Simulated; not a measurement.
Input:

Input:
```yaml
crystal:
  lattice:
    - [3.2607599686, 0.0, 0.0]
    - [-1.6303799843, 2.8239009685, 0.0]
    - [0.0, 0.0, 10.269042909]
  atoms:
    - { symbol: Ga, position: [0.3333333333, 0.6666666667, 0.0031245506] }
    - { symbol: N, position: [0.3333333333, 0.6666666667, 0.1863601683] }
    - { symbol: Ga, position: [0.6666666667, 0.3333333333, 0.2575110445] }
    - { symbol: N, position: [0.6666666667, 0.3333333333, 0.4409461138] }
    - { symbol: Zn, position: [0.3333333333, 0.6666666667, 0.4871006489] }
    - { symbol: O, position: [0.3333333333, 0.6666666667, 0.7037541464] }
    - { symbol: Zn, position: [0.6666666667, 0.3333333333, 0.7227138729] }
    - { symbol: O, position: [0.6666666667, 0.3333333333, 0.9447804546] }
kpoints:
  mp_grid: { grid: [14, 14, 4] }
hamiltonian:
  xc: r2scan
  pseudopotentials: { paw: { folder: ./paw }, kind: paw }
scf:
  occupations: { method: gaussian, width: 0.05 }
relax:
  f_tol: 0.002
  max_steps: 60
  cell: { stress_tol: 0.03 }
output: { eigenvalues: true }
```

Output (shortened):

```
Pseudopotential: Ga, paw, valence charge 13
Pseudopotential: N, paw, valence charge 5
Pseudopotential: Zn, paw, valence charge 12
Pseudopotential: O, paw, valence charge 6
Functional definition: r2SCAN
Crystal: 8 atoms, lattice volume = 94.558 Å³
Basis set: ecut = 500 eV, 2371 PW (Γ), exchange–correlation on 96×96×300 points (64 copies of the dense FFT grid, shifted against one another)
Bands: 44, of which v1, the nominal top of the filled ones, is band 36 counted from 1 (35 counted from 0)
Symmetry: 6 space group operations
Space group: P3m1 (ITA 156), of the structure as read, at distance tolerance 4.6e-5 Å
k-points: 88 of 784 (time reversal used)
SCF 1 converged in 13 iterations: F = -16141.025490 eV  dr2 = 2.77e-8
relax step   1: F+E_penalty+E_count = -16141.02549019 eV  Δ(F+E_penalty+E_count) = +0.000e0 eV  max|allowed force component| = 7.427e-2 eV/Å  Δτ_max = 0.0000 Å  P = -0.039 GPa  Ω = 94.558 Å³  (13 SCF iters, dr2 threshold 1.00e-7 eV, accepted)
Crystal: 8 atoms, lattice volume = 94.514 Å³
SCF 2 converged in 5 iterations: F = -16141.025972 eV  dr2 = 2.26e-7
relax step   2: F+E_penalty+E_count = -16141.02597224 eV  Δ(F+E_penalty+E_count) = -4.821e-4 eV  max|allowed force component| = 4.286e-2 eV/Å  Δτ_max = 0.0033 Å  P = -0.019 GPa  Ω = 94.514 Å³  energy of the carried Pulay correction = +3.422e-5 eV  (5 SCF …
Crystal: 8 atoms, lattice volume = 94.327 Å³
Basis set: ecut = 500 eV, 2347 PW (Γ), exchange–correlation on 96×96×300 points (64 copies of the dense FFT grid, shifted against one another)
the search or the solves at the SCF's close seem to have found levels that the self-consistency loop had missed (the run counts 1) …
SCF 3 converged in 8 iterations: F = -16141.027436 eV  dr2 = 6.49e-8
relax step   3: F+E_penalty+E_count = -16141.02743642 eV  Δ(F+E_penalty+E_count) = -1.464e-3 eV  max|allowed force component| = 7.293e-2 eV/Å  Δτ_max = 0.0219 Å  P = -0.023 GPa  Ω = 94.327 Å³  energy of the carried Pulay correction = +1.815e-4 eV  (8 SCF …
Crystal: 8 atoms, lattice volume = 94.093 Å³
SCF 4 converged in 7 iterations: F = -16141.028947 eV  dr2 = 3.12e-7
relax step   4: F+E_penalty+E_count = -16141.02894732 eV  Δ(F+E_penalty+E_count) = -1.511e-3 eV  max|allowed force component| = 1.102e-1 eV/Å  Δτ_max = 0.0245 Å  P = -0.047 GPa  Ω = 94.093 Å³  energy of the carried Pulay correction = +3.658e-4 eV  (7 SCF …
Crystal: 8 atoms, lattice volume = 92.123 Å³
Basis set: ecut = 500 eV, 2303 PW (Γ), exchange–correlation on 96×96×300 points (64 copies of the dense FFT grid, shifted against one another)
SCF 5 converged in 9 iterations: F = -16141.065544 eV  dr2 = 1.46e-7
relax step   5: F+E_penalty+E_count = -16141.06554409 eV  Δ(F+E_penalty+E_count) = -3.660e-2 eV  max|allowed force component| = 7.194e-1 eV/Å  Δτ_max = 0.1929 Å  P = -0.782 GPa  Ω = 92.123 Å³  energy of the carried Pulay correction = +1.934e-3 eV  (9 SCF …
Crystal: 8 atoms, lattice volume = 88.427 Å³
Basis set: ecut = 500 eV, 2217 PW (Γ), exchange–correlation on 96×96×300 points (64 copies of the dense FFT grid, shifted against one another)
SCF 6 converged in 9 iterations: F = -16141.160547 eV  dr2 = 1.24e-7
relax step   6: F+E_penalty+E_count = -16141.16054743 eV  Δ(F+E_penalty+E_count) = -9.500e-2 eV  max|allowed force component| = 1.304e0 eV/Å  Δτ_max = 0.1951 Å  P = +2.733 GPa  Ω = 88.427 Å³  energy of the carried Pulay correction = +4.967e-3 eV  (9 SCF …
Crystal: 8 atoms, lattice volume = 86.394 Å³
Basis set: ecut = 500 eV, 2181 PW (Γ), exchange–correlation on 96×96×300 points (64 copies of the dense FFT grid, shifted against one another)
SCF 7 converged in 9 iterations: F = -16140.992096 eV  dr2 = 4.25e-7
relax step   7: F+E_penalty+E_count = -16140.99209592 eV  Δ(F+E_penalty+E_count) = +1.685e-1 eV  max|allowed force component| = 1.821e0 eV/Å  Δτ_max = 0.1949 Å  P = +9.149 GPa  Ω = 86.394 Å³  energy of the carried Pulay correction = +6.689e-3 eV  (9 SCF …
Crystal: 8 atoms, lattice volume = 91.213 Å³
Basis set: ecut = 500 eV, 2277 PW (Γ), exchange–correlation on 96×96×300 points (64 copies of the dense FFT grid, shifted against one another)
SCF 8 converged in 15 iterations: F = -16141.217073 eV  dr2 = 6.87e-12
relax step   8: F+E_penalty+E_count = -16141.21707304 eV  Δ(F+E_penalty+E_count) = -5.653e-2 eV  max|allowed force component| = 8.017e-1 eV/Å  Δτ_max = 0.0936 Å  P = -2.533 GPa  Ω = 91.213 Å³  energy of the carried Pulay correction = +2.669e-3 eV  (15 SCF iters, accepted)
Crystal: 8 atoms, lattice volume = 89.890 Å³
Basis set: ecut = 500 eV, 2265 PW (Γ), exchange–correlation on 96×96×300 points (64 copies of the dense FFT grid, shifted against one another)
SCF 9 converged in 7 iterations: F = -16141.308247 eV  dr2 = 7.34e-7
relax step   9: F+E_penalty+E_count = -16141.30824672 eV  Δ(F+E_penalty+E_count) = -9.117e-2 eV  max|allowed force component| = 1.972e-1 eV/Å  Δτ_max = 0.1000 Å  P = -0.956 GPa  Ω = 89.890 Å³  energy of the carried Pulay correction = +3.752e-3 eV  (7 SCF …
Crystal: 8 atoms, lattice volume = 89.049 Å³
Basis set: ecut = 500 eV, 2229 PW (Γ), exchange–correlation on 96×96×300 points (64 copies of the dense FFT grid, shifted against one another)
SCF 10 converged in 7 iterations: F = -16141.320656 eV  dr2 = 2.77e-7
relax step  10: F+E_penalty+E_count = -16141.32065628 eV  Δ(F+E_penalty+E_count) = -1.241e-2 eV  max|allowed force component| = 1.298e-1 eV/Å  Δτ_max = 0.0366 Å  P = +0.613 GPa  Ω = 89.049 Å³  energy of the carried Pulay correction = +4.448e-3 eV  (7 SCF …
Crystal: 8 atoms, lattice volume = 89.384 Å³
SCF 11 converged in 6 iterations: F = -16141.321324 eV  dr2 = 3.44e-7
relax step  11: F+E_penalty+E_count = -16141.32132371 eV  Δ(F+E_penalty+E_count) = -6.674e-4 eV  max|allowed force component| = 1.074e-1 eV/Å  Δτ_max = 0.0155 Å  P = +0.024 GPa  Ω = 89.384 Å³  energy of the carried Pulay correction = +4.170e-3 eV  (6 SCF …
Crystal: 8 atoms, lattice volume = 89.317 Å³
Basis set: ecut = 500 eV, 2241 PW (Γ), exchange–correlation on 96×96×300 points (64 copies of the dense FFT grid, shifted against one another)
SCF 12 converged in 5 iterations: F = -16141.322700 eV  dr2 = 6.60e-7
relax step  12: F+E_penalty+E_count = -16141.32269956 eV  Δ(F+E_penalty+E_count) = -1.376e-3 eV  max|allowed force component| = 5.223e-2 eV/Å  Δτ_max = 0.0076 Å  P = +0.067 GPa  Ω = 89.317 Å³  energy of the carried Pulay correction = +4.226e-3 eV  (5 SCF …
Crystal: 8 atoms, lattice volume = 89.361 Å³
SCF 13 converged in 5 iterations: F = -16141.322820 eV  dr2 = 1.06e-7
relax step  13: F+E_penalty+E_count = -16141.32281971 eV  Δ(F+E_penalty+E_count) = -1.201e-4 eV  max|allowed force component| = 2.818e-2 eV/Å  Δτ_max = 0.0045 Å  P = -0.018 GPa  Ω = 89.361 Å³  energy of the carried Pulay correction = +4.189e-3 eV  (5 SCF …
Crystal: 8 atoms, lattice volume = 89.349 Å³
SCF 14 converged in 5 iterations: F = -16141.322850 eV  dr2 = 4.02e-8
relax step  14: F+E_penalty+E_count = -16141.32284998 eV  Δ(F+E_penalty+E_count) = -3.027e-5 eV  max|allowed force component| = 1.159e-2 eV/Å  Δτ_max = 0.0029 Å  P = +0.000 GPa  Ω = 89.349 Å³  energy of the carried Pulay correction = +4.199e-3 eV  (5 SCF …
Crystal: 8 atoms, lattice volume = 89.351 Å³
SCF 15 converged in 5 iterations: F = -16141.322863 eV  dr2 = 6.14e-9
relax step  15: F+E_penalty+E_count = -16141.32286327 eV  Δ(F+E_penalty+E_count) = -1.329e-5 eV  max|allowed force component| = 2.870e-3 eV/Å  Δτ_max = 0.0012 Å  P = +0.000 GPa  Ω = 89.351 Å³  energy of the carried Pulay correction = +4.197e-3 eV  (5 SCF …
Crystal: 8 atoms, lattice volume = 89.351 Å³
SCF 16 converged in 5 iterations: F = -16141.322864 eV  dr2 = 3.50e-10
relax step  16: F+E_penalty+E_count = -16141.32286415 eV  Δ(F+E_penalty+E_count) = -8.792e-7 eV  max|allowed force component| = 8.956e-4 eV/Å  Δτ_max = 0.0004 Å  P = +0.001 GPa  Ω = 89.351 Å³  energy of the carried Pulay correction = +4.198e-3 eV  (5 SCF …
Crystal: 8 atoms, lattice volume = 89.351 Å³
Basis set: ecut = 500 eV, 2241 PW (Γ), exchange–correlation on 100×100×288 points (64 copies of the dense FFT grid, shifted against one another)
SCF 17 converged in 8 iterations: F = -16141.320633 eV  dr2 = 1.65e-11
relax step  17: F+E_penalty+E_count = -16141.32063263 eV  Δ(F+E_penalty+E_count) = +2.232e-3 eV  max|allowed force component| = 1.147e-3 eV/Å  Δτ_max = 0.0000 Å  P = -0.001 GPa  Ω = 89.351 Å³  stress off target by 3.54e-2 GPa  SCF on the basis re-selected at …
Crystal: 8 atoms, lattice volume = 89.349 Å³
SCF 18 converged in 5 iterations: F = -16141.320637 eV  dr2 = 1.38e-9
relax step  18: F+E_penalty+E_count = -16141.32063704 eV  Δ(F+E_penalty+E_count) = -4.412e-6 eV  max|allowed force component| = 1.314e-3 eV/Å  Δτ_max = 0.0003 Å  P = -0.001 GPa  Ω = 89.349 Å³  energy of the carried Pulay correction = +1.018e-6 eV  (5 SCF …
Crystal: 8 atoms, lattice volume = 89.349 Å³
SCF 19 converged in 7 iterations: F = -16141.320638 eV  dr2 = 2.70e-11
relax step  19: F+E_penalty+E_count = -16141.32063796 eV  Δ(F+E_penalty+E_count) = -9.241e-7 eV  max|allowed force component| = 1.325e-3 eV/Å  Δτ_max = 0.0000 Å  P = -0.001 GPa  Ω = 89.349 Å³  stress off target by 5.89e-3 GPa  SCF on the basis re-selected at …
SCF converged after 7 iterations
Free energy (F): -16141.320638 eV
Harris-Foulkes:  -16141.320638 eV  (|F-HF|=2.36e-11)
Internal energy: -16141.320636 eV  (E = F + TS)
E sigma→0 (E₀):  -16141.320637 eV
Entropy (-TS):   -0.000002 eV ( 0.000 meV/atom)
Fermi energy:    10.292781 eV
--- Per-component energies (eV) ---
  E_band       = 47.316378
  E_kinetic    = 1112.291736
  E_local      = -7130.442307  (includes V_loc(G=0)·N_el)
  E_nonlocal   = 1659.866345
  E_hartree    = 3417.711545
  E_xc         = -511.851318
  E_vxc        = -584.497756  (∫ρ·V_xc dr)
  E_paw        = -8451.782505  (= ΣΔE_a)
  E_vpaw       = -1878.371984  (= ΣTr[D̂ρ^β])
  E_aug_tail   = 0.000760  (compensation charges beyond the density's cutoff)
  E_vtau       = 33.046605  (kinetic-family band-sum trace: ∫τ·v_τ [+ j·A + Jᵃ·Aᵃ] dr)
  E_ewald      = -6235.320514
  E_core_change = -1.794376  (= ΣΔE_core)
  E_smearing   = -0.000002  (= −TS)
  E_closure    = 0.000000  (closes the sum)
  Σ components = -16141.320638   (vs F -16141.320638, Δ=0.00e0)
--- Forces (eV/Å), atoms counted from 1 ---
  atom   1  Ga     0.00000000     0.00000000    -0.00055935
  atom   2  N      0.00000000     0.00000000    -0.00025892
  atom   3  Ga     0.00000000     0.00000000     0.00074528
  atom   4  N      0.00000000     0.00000000    -0.00108524
  atom   5  Zn     0.00000000     0.00000000    -0.00010033
  atom   6  O      0.00000000     0.00000000     0.00008767
  atom   7  Zn     0.00000000     0.00000000     0.00133405
  atom   8  O      0.00000000     0.00000000    -0.00008951
  max |Σ_I F_I| component: 7.36e-5 eV/Å
--- Stress (GPa, compression-positive) ---
        0.001487       0.000000       0.000000
        0.000000       0.001487       0.000000
        0.000000       0.000000      -0.005885
  P = ⅓ Tr σ = -0.0010 GPa (-0.010 kbar)
--- Band table (eV; the first three rows and the last of 88) ---
  k-point 0: bands = ["-11.4800", "-10.1528", "-6.9654", "-6.2433", "-5.6209", "-5.6209", "-5.2140", "-5.2140", "-4.9946", "-4.9777", "-4.9777", "-4.8058", "-4.8058", "-3.9284", "2.6155", "2.6155", "2.6175", "2.9370", "2.9715", "2.9715", "3.7066", "3.7389", …
  k-point 1: bands = ["-11.4794", "-10.1539", "-6.9774", "-6.2312", "-5.6209", "-5.6209", "-5.2140", "-5.2140", "-4.9777", "-4.9777", "-4.9651", "-4.8058", "-4.8058", "-3.9627", "2.4967", "2.6150", "2.6150", "2.9716", "2.9716", "3.0610", "3.7404", "3.7404", …
  k-point 2: bands = ["-11.4788", "-10.1550", "-6.9888", "-6.2197", "-5.6209", "-5.6209", "-5.2140", "-5.2140", "-4.9776", "-4.9776", "-4.9333", "-4.8058", "-4.8058", "-3.9992", "2.4180", "2.6146", "2.6146", "2.9717", "2.9717", "3.1377", "3.7418", "3.7418", …
  k-point 87: bands = ["-10.7607", "-9.9920", "-6.5119", "-5.6596", "-5.3879", "-5.2862", "-5.2525", "-5.1937", "-4.8941", "-4.8653", "-4.8588", "-4.8001", "-4.2490", "-3.4045", "1.5970", "2.3900", "2.4813", "3.1680", "3.2643", "3.3883", "3.4671", "3.4781", …
--- Relaxed structure (17 steps of the walk, 16 accepted, 2 SCFs on fresh bases) ---
  F+E_penalty+E_count = -16141.32063796 eV   max|allowed force component| = 1.325e-3 eV/Å   (the final SCF, on the basis selected at the relaxed cell)
  cell:  # Å, volume = 89.3488 Å³
    - [3.351818844779449, 0.0, -3.2525236856452465e-17]
    - [-1.6759094223897244, 2.902760268462413, 8.131309214113122e-18]
    - [-1.0243104555923526e-16, -2.956929586349975e-17, 9.183263483138791]
  atoms:
    - { symbol: Ga, position: [0.33333333333333326, 0.6666666666666665, -0.029854419220664494] }
    - { symbol: N, position: [0.33333333333333326, 0.6666666666666665, 0.18700160416626116] }
    - { symbol: Ga, position: [0.6666666666666665, 0.33333333333333326, 0.2452469898194269] }
    - { symbol: N, position: [0.6666666666666665, 0.33333333333333326, 0.46406298291968034] }
    - { symbol: Zn, position: [0.33333333333333326, 0.6666666666666665, 0.4760681420574819] }
    - { symbol: O, position: [0.33333333333333326, 0.6666666666666665, 0.7515448350749434] }
    - { symbol: Zn, position: [0.6666666666666665, 0.33333333333333326, 0.6960351665435832] }
    - { symbol: O, position: [0.6666666666666665, 0.33333333333333326, 0.9561856986392873] }
```

Cost: very roughly 50 core-minutes on shared cores.

The start of the workflow was typed in or built on a structure type; the Crystallography Open Database copy checked does not list it. Its standing as an ambient phase is unchecked. The cell was relaxed with r²SCAN under the symmetry of its start; its stability against distortions is not shown here. Spin–orbit coupling is left out wherever it is not named.

Potentials: the earlier of the program's two PAW sets. The files were generated under PBE; for other functionals the program regenerates the frozen cores, and for LDA and PBEsol the local potential too.

The program is a plane-wave DFT code.
